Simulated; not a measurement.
Q: Monolayer AgRh2 (P6/mmm in the vacuum cell, 3 atoms; Ag with 6 neighbours, Rh with 6 neighbours) is relaxed with the unnamed program at the r²SCAN+D4 level (PAW). What in-plane lattice and thickness result?

A: a = 4.515 Å; 0.00 Å between the outermost nuclei.

Electronic character: metallic. Work function: 5.53 eV. Magnetic order: ferromagnetic. Net moment: 0.79 μB per atom.

The layer was typed in or built on a layer type; whether it exists free-standing was not checked. It is flat by the symmetry kept. Symmetry was held in the r²SCAN+D4 relaxation; its stability against distortions is not shown here. Magnetic state: ferromagnetic; a start with opposite moments on the two Rh sites lost its moments and ended higher in energy. This doesn't prove the ground state. Other orbital occupations within this spin state were not tried. The pairwise dispersion correction was not fitted to metals.

Potentials: the later of the program's two PAW sets.
